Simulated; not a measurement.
Input:

Input:
```yaml
crystal:
  lattice:
    - [3.7769870306, 0.0, 0.0]
    - [0.0, 3.7769870306, 0.0]
    - [0.0, 0.0, 6.8226524337]
  atoms:
    - { symbol: Y, position: [0.0, 0.5, 0.2269399668] }
    - { symbol: Y, position: [0.5, 0.0, 0.7730600332] }
    - { symbol: S, position: [0.0, 0.5, 0.6457332049] }
    - { symbol: S, position: [0.5, 0.0, 0.3542667951] }
    - { symbol: F, position: [0.0, 0.0, 0.0] }
    - { symbol: F, position: [0.5, 0.5, 0.0] }
kpoints:
  mp_grid: { grid: [7, 7, 4] }
hamiltonian:
  xc: r2scan
  pseudopotentials: { paw: { folder: ./paw }, kind: paw }
scf:
  occupations: { method: gaussian, width: 0.01 }
relax:
  f_tol: 0.01
  max_steps: 60
  cell: { stress_tol: 0.015 }
output: { eigenvalues: true }
```

Output (shortened):

```
Pseudopotential: Y, paw, valence charge 11
Pseudopotential: S, paw, valence charge 6
Pseudopotential: F, paw, valence charge 7
Functional definition: r2SCAN
Crystal: 6 atoms, lattice volume = 97.329 Å³
Basis set: ecut = 500 eV, 2449 PW (Γ), exchange–correlation on 120×120×200 points (64 copies of the dense FFT grid, shifted against one another)
Bands: 30, of which v1, the nominal top of the filled ones, is band 24 counted from 1 (23 counted from 0)
Symmetry: 16 space group operations
Space group: P4/nmm (ITA 129), of the structure as read, at distance tolerance 4.6e-5 Å
k-points: 30 of 196
SCF iter   1: F=—  HF=-11182.887431 eV  |F-HF|=—  |Δ(HF+E_count)|=         —  Δρ=3.10e-1  dr2=1.58e2  dr2_τ=2.81e0  ethr=3.10e-3  ⟨swp⟩=7.5  Hψ=4498  notcnv=0
preconditioner: auto → Kerker (q_TF=auto, 2.425 Å⁻¹)
SCF iter   2: F=—  HF=-11169.813924 eV  |F-HF|=—  |Δ(HF+E_count)|=    1.31e1  Δρ=1.50e-1  dr2=1.89e1  dr2_τ=2.74e0  ethr=3.10e-3  ⟨swp⟩=4.9  Hψ=3163  notcnv=0  defer=49
preconditioner: auto → Resta (q_TF=auto, 2.425 Å⁻¹)
SCF iter   3: F=—  HF=-11165.417554 eV  |F-HF|=—  |Δ(HF+E_count)|=    4.40e0  Δρ=5.27e-2  dr2=3.31e0  dr2_τ=1.57e-1  ethr=3.10e-3  ⟨swp⟩=4.1  Hψ=2227  notcnv=0  defer=47
SCF iter   4: F=—  HF=-11165.000976 eV  |F-HF|=—  |Δ(HF+E_count)|=   4.17e-1  Δρ=1.31e-2  dr2=2.18e-1  dr2_τ=9.62e-3  ethr=3.10e-3  ⟨swp⟩=3.9  Hψ=2086  notcnv=0  defer=47
SCF iter   5: F=—  HF=-11164.970251 eV  |F-HF|=—  |Δ(HF+E_count)|=   3.07e-2  Δρ=2.29e-3  dr2=1.06e-2  dr2_τ=1.11e-3  ethr=4.54e-4  ⟨swp⟩=4.4  Hψ=1725  notcnv=0  defer=47
SCF iter   6: F=—  HF=-11164.969416 eV  |F-HF|=—  |Δ(HF+E_count)|=   8.35e-4  Δρ=1.23e-3  dr2=1.86e-3  dr2_τ=1.18e-4  ethr=2.21e-5  ⟨swp⟩=3.9  Hψ=1730  notcnv=0  defer=47
SCF iter   7: F=—  HF=-11164.969174 eV  |F-HF|=—  |Δ(HF+E_count)|=   2.42e-4  Δρ=2.47e-4  dr2=8.72e-5  dr2_τ=3.55e-6  ethr=3.87e-6  ⟨swp⟩=2.9  Hψ=1484  notcnv=0  defer=46
SCF iter   8: F=—  HF=-11164.969161 eV  |F-HF|=—  |Δ(HF+E_count)|=   1.28e-5  Δρ=5.52e-5  dr2=5.44e-6  dr2_τ=4.17e-7  ethr=1.82e-7  ⟨swp⟩=2.1  Hψ=1465  notcnv=0  defer=46
SCF iter  10: F=-11164.969160 eV  HF=-11164.969160 eV  |F-HF|=8.19e-10  |Δ(HF+E_count)|=   1.40e-7  Δρ=2.23e-6  dr2=2.82e-9  dr2_τ=2.78e-10  ethr=2.08e-10  ⟨swp⟩=13.6  Hψ=5249  notcnv=0
SCF 1 converged in 10 iterations: F = -11164.969160 eV  dr2 = 2.82e-9
relax step   1: F+E_penalty+E_count = -11164.96916014 eV  Δ(F+E_penalty+E_count) = +0.000e0 eV  max|allowed force component| = 3.783e-3 eV/Å  Δτ_max = 0.0000 Å  P = -0.003 GPa  Ω = 97.329 Å³  (10 SCF iters, dr2 threshold 1.00e-7 eV, accepted)
Crystal: 6 atoms, lattice volume = 97.309 Å³
iter 1 solved again at ethr=8.84e-8 eV; its pass at ethr=3.10e-3 eV (dr2=4.24e-5 eV) is discarded
SCF iter   1: F=—  HF=-11164.969159 eV  |F-HF|=—  |Δ(HF+E_count)|=         —  Δρ=1.23e-4  dr2=4.35e-5  dr2_τ=4.85e-5  ethr=8.84e-8  ⟨swp⟩=2.7  Hψ=4470  notcnv=0
preconditioner: auto → Resta (q_TF=auto, 2.425 Å⁻¹)
SCF iter   2: F=—  HF=-11164.969168 eV  |F-HF|=—  |Δ(HF+E_count)|=   9.32e-6  Δρ=6.05e-5  dr2=6.51e-6  dr2_τ=2.45e-7  ethr=8.84e-8  ⟨swp⟩=2.6  Hψ=1390  notcnv=0
SCF iter   3: F=—  HF=-11164.969165 eV  |F-HF|=—  |Δ(HF+E_count)|=   2.36e-6  Δρ=2.78e-5  dr2=5.63e-7  dr2_τ=4.13e-8  ethr=1.36e-8  ⟨swp⟩=2.0  Hψ=1259  notcnv=0
SCF iter   4: F=—  HF=-11164.969166 eV  |F-HF|=—  |Δ(HF+E_count)|=   1.10e-7  Δρ=9.51e-6  dr2=6.54e-8  dr2_τ=3.87e-9  ethr=1.17e-9  ⟨swp⟩=2.3  Hψ=1547  notcnv=0
SCF iter   5: F=-11164.969166 eV  HF=-11164.969166 eV  |F-HF|=7.86e-10  |Δ(HF+E_count)|=   8.41e-9  Δρ=1.22e-6  dr2=7.14e-10  dr2_τ=2.27e-10  ethr=3.07e-12  ⟨swp⟩=4.0  Hψ=4036  notcnv=0
SCF 2 converged in 5 iterations: F = -11164.969166 eV  dr2 = 7.14e-10
relax step   2: F+E_penalty+E_count = -11164.96916562 eV  Δ(F+E_penalty+E_count) = -5.473e-6 eV  max|allowed force component| = 8.997e-3 eV/Å  Δτ_max = 0.0014 Å  P = +0.012 GPa  Ω = 97.309 Å³  energy of the carried Pulay correction = +1.143e-5 eV  (5 SCF …
Crystal: 6 atoms, lattice volume = 97.324 Å³
iter 1 solved again at ethr=3.35e-8 eV; its pass at ethr=3.10e-3 eV (dr2=1.61e-5 eV) is discarded
SCF iter   1: F=—  HF=-11164.969167 eV  |F-HF|=—  |Δ(HF+E_count)|=         —  Δρ=7.52e-5  dr2=1.58e-5  dr2_τ=1.63e-5  ethr=3.35e-8  ⟨swp⟩=2.0  Hψ=4084  notcnv=0
preconditioner: auto → Resta (q_TF=auto, 2.425 Å⁻¹)
SCF iter   2: F=—  HF=-11164.969168 eV  |F-HF|=—  |Δ(HF+E_count)|=   1.22e-6  Δρ=3.83e-5  dr2=2.51e-6  dr2_τ=9.20e-8  ethr=3.30e-8  ⟨swp⟩=2.8  Hψ=1412  notcnv=0
SCF iter   3: F=—  HF=-11164.969167 eV  |F-HF|=—  |Δ(HF+E_count)|=   4.29e-7  Δρ=1.75e-5  dr2=2.34e-7  dr2_τ=1.66e-8  ethr=5.23e-9  ⟨swp⟩=2.0  Hψ=1276  notcnv=0
SCF iter   4: F=—  HF=-11164.969167 eV  |F-HF|=—  |Δ(HF+E_count)|=   2.12e-8  Δρ=5.69e-6  dr2=2.47e-8  dr2_τ=1.39e-9  ethr=4.87e-10  ⟨swp⟩=2.2  Hψ=1502  notcnv=0
SCF iter   5: F=—  HF=-11164.969167 eV  |F-HF|=—  |Δ(HF+E_count)|=   1.72e-9  Δρ=8.07e-7  dr2=3.66e-10  dr2_τ=6.38e-11  ethr=5.14e-11  ⟨swp⟩=2.4  Hψ=1525  notcnv=0
SCF iter   6: F=—  HF=-11164.969167 eV  |F-HF|=—  |Δ(HF+E_count)|=  3.33e-10  Δρ=2.34e-7  dr2=3.32e-11  dr2_τ=3.09e-12  ethr=1.00e-12  ⟨swp⟩=2.4  Hψ=1532  notcnv=0
SCF iter   7: F=-11164.969167 eV  HF=-11164.969167 eV  |F-HF|=3.64e-12  |Δ(HF+E_count)|=  2.73e-11  Δρ=3.17e-8  dr2=1.14e-12  dr2_τ=1.27e-13  ethr=1.00e-12  ⟨swp⟩=6.2  Hψ=4026  notcnv=0
SCF 3 converged in 7 iterations: F = -11164.969167 eV  dr2 = 1.14e-12
relax step   3: F+E_penalty+E_count = -11164.96916734 eV  Δ(F+E_penalty+E_count) = -7.197e-6 eV  max|allowed force component| = 2.544e-4 eV/Å  Δτ_max = 0.0004 Å  P = +0.000 GPa  Ω = 97.324 Å³  energy of the carried Pulay correction = +3.132e-6 eV  (7 SCF iters, accepted)
Crystal: 6 atoms, lattice volume = 97.324 Å³
iter 1 solved again at ethr=6.44e-8 eV; its pass at ethr=3.10e-3 eV (dr2=3.09e-5 eV) is discarded
SCF iter   1: F=—  HF=-11164.969171 eV  |F-HF|=—  |Δ(HF+E_count)|=         —  Δρ=8.35e-7  dr2=1.34e-10  dr2_τ=3.90e-10  ethr=6.44e-8  ⟨swp⟩=4.1  Hψ=7119  notcnv=0
preconditioner: auto → Resta (q_TF=auto, 2.425 Å⁻¹)
SCF iter   2: F=—  HF=-11164.969170 eV  |F-HF|=—  |Δ(HF+E_count)|=   7.71e-7  Δρ=5.52e-7  dr2=5.43e-11  dr2_τ=4.44e-11  ethr=1.00e-12  ⟨swp⟩=4.2  Hψ=2488  notcnv=0
SCF iter   3: F=—  HF=-11164.969170 eV  |F-HF|=—  |Δ(HF+E_count)|=  3.27e-11  Δρ=3.23e-7  dr2=1.58e-11  dr2_τ=1.48e-11  ethr=1.00e-12  ⟨swp⟩=1.0  Hψ=900  notcnv=0
SCF iter   4: F=-11164.969170 eV  HF=-11164.969170 eV  |F-HF|=3.64e-12  |Δ(HF+E_count)|=  2.91e-11  Δρ=8.10e-8  dr2=2.00e-12  dr2_τ=8.76e-13  ethr=1.00e-12  ⟨swp⟩=5.0  Hψ=4140  notcnv=0
SCF 4 converged in 4 iterations: F = -11164.969170 eV  dr2 = 2.00e-12
relax step   4: F+E_penalty+E_count = -11164.96917042 eV  Δ(F+E_penalty+E_count) = -3.078e-6 eV  max|allowed force component| = 2.543e-4 eV/Å  Δτ_max = 0.0000 Å  P = +0.000 GPa  Ω = 97.324 Å³  stress off target by 5.33e-3 GPa  SCF on the basis re-selected at …
basis re-selected at this cell: Δ(F+E_penalty+E_count) = -3.078e-6 eV, ΔP =  0.000 GPa vs the last step
the relaxation is at rest under the 16 symmetry operations that the run kept from its start: a minimum is not shown …
SCF converged after 4 iterations
Stability not checked: this state was not tested for a lower state beside it, because too few of the mixer's solves of this state at the end of the SCF gave a …
Free energy (F): -11164.969170 eV
Harris-Foulkes:  -11164.969170 eV  (|F-HF|=3.64e-12)
Internal energy: -11164.969170 eV  (E = F + TS)
E sigma→0 (E₀):  -11164.969170 eV
Fermi energy:    10.289424 eV
--- Per-component energies (eV) ---
  E_band       = -233.744353
  E_kinetic    = 1245.366820
  E_local      = -2550.841945  (includes V_loc(G=0)·N_el)
  E_nonlocal   = 291.595053
  E_hartree    = 919.817863
  E_xc         = -675.236605
  E_vxc        = -870.377406  (∫ρ·V_xc dr)
  E_paw        = -7311.426768  (= ΣΔE_a)
  E_vpaw       = -238.589096  (= ΣTr[D̂ρ^β])
  E_aug_tail   = 0.000568  (compensation charges beyond the density's cutoff)
  E_vtau       = 49.465881  (kinetic-family band-sum trace: ∫τ·v_τ [+ j·A + Jᵃ·Aᵃ] dr)
  E_ewald      = -3083.653934
  E_core_change = -0.590222  (= ΣΔE_core)
  E_smearing   =  0.000000  (= −TS)
  E_closure    = 0.000000  (closes the sum)
  Σ components = -11164.969170   (vs F -11164.969170, Δ=0.00e0)
  [band-id]    e_kinetic+e_local+e_nonlocal+2·e_hartree+e_vxc+e_vpaw+e_augmentation_tail+e_vtau = -233.744400   (vs E_band -233.744353, Δ=-4.75e-5)
--- Forces (eV/Å), atoms counted from 1 ---
  atom   1  Y      0.00000000     0.00000000     0.00006019
  atom   2  Y      0.00000000     0.00000000    -0.00006019
  atom   3  S      0.00000000     0.00000000    -0.00025430
  atom   4  S      0.00000000     0.00000000     0.00025430
  atom   5  F      0.00000000     0.00000000     0.00000000
  atom   6  F      0.00000000     0.00000000     0.00000000
  max |Σ_I F_I| component: 0.00e0 eV/Å
--- Stress (GPa, compression-positive) ---
        0.003271       0.000000       0.000000
        0.000000       0.003271       0.000000
        0.000000       0.000000      -0.005334
  P = ⅓ Tr σ = 0.0004 GPa (0.004 kbar)
--- Band table (eV; the first three rows and the last of 30) ---
  k-point 0: bands = ["-33.9580", "-33.9404", "-16.5434", "-15.5819", "-13.2194", "-13.2061", "-13.2061", "-13.1586", "-13.1586", "-12.8427", "-3.1033", "-2.1648", "2.8131", "2.8131", "3.2672", "3.3987", "4.5932", "4.5932", "6.4354", "7.7260", "7.7260", …
  k-point 1: bands = ["-33.9570", "-33.9413", "-16.5423", "-15.5819", "-13.2541", "-13.2026", "-13.2026", "-13.1621", "-13.1621", "-12.8064", "-3.1618", "-2.0806", "2.8145", "2.8145", "3.1570", "3.3953", "4.5827", "4.5827", "6.6345", "7.7695", "7.7695", …
  k-point 2: bands = ["-33.9559", "-33.9425", "-16.5412", "-15.5820", "-13.2839", "-13.1985", "-13.1985", "-13.1663", "-13.1663", "-12.7750", "-3.2131", "-2.0027", "2.8159", "2.8159", "3.0506", "3.3919", "4.5723", "4.5723", "6.8841", "7.8149", "7.8149", …
  k-point 29: bands = ["-33.9226", "-33.9219", "-16.2372", "-16.1926", "-13.3588", "-13.3493", "-13.2590", "-13.2540", "-12.9175", "-12.8960", "-2.2127", "-2.1568", "2.4054", "2.5212", "3.5358", "3.5566", "4.7021", "4.7976", "5.9042", "5.9116", "7.8505", …
--- Relaxed structure (3 steps of the walk, 2 accepted, 1 SCFs on fresh bases) ---
  F+E_penalty+E_count = -11164.96917042 eV   max|allowed force component| = 2.543e-4 eV/Å   (the final SCF, on the basis selected at the relaxed cell)
  cell:  # Å, volume = 97.3238 Å³
    - [3.7771934320708147, 0.0, 0.0]
    - [0.0, 3.7771934320708147, 0.0]
    - [0.0, 0.0, 6.821508630147258]
  atoms:
    - { symbol: Y, position: [0.0, 0.5, 0.226978385068552] }
    - { symbol: Y, position: [0.5, 0.0, 0.773021614931448] }
    - { symbol: S, position: [0.0, 0.5, 0.6456793468279106] }
    - { symbol: S, position: [0.5, 0.0, 0.35432065317208933] }
    - { symbol: F, position: [0.0, 0.0, 0.0] }
    - { symbol: F, position: [0.5, 0.5, 0.0] }
```

Cost: about 80 core-seconds (a rough figure) on shared cores.

The first step of the workflow began from a Materials Project structure, measured or hypothetical; the Crystallography Open Database copy checked does not list it. COD files the formula under space group No. 194, so this cell is another polymorph or a model. Its standing as an ambient phase is unchecked. Symmetry was held in the r²SCAN relaxation; its stability against distortions is not shown here. No spin polarisation was allowed. Spin–orbit coupling is left out wherever it is not named.

Potentials: the earlier of the program's two PAW sets. The files were generated under PBE; for other functionals the program regenerates the frozen cores, and for LDA and PBEsol the local potential too.

The program is a plane-wave DFT code.
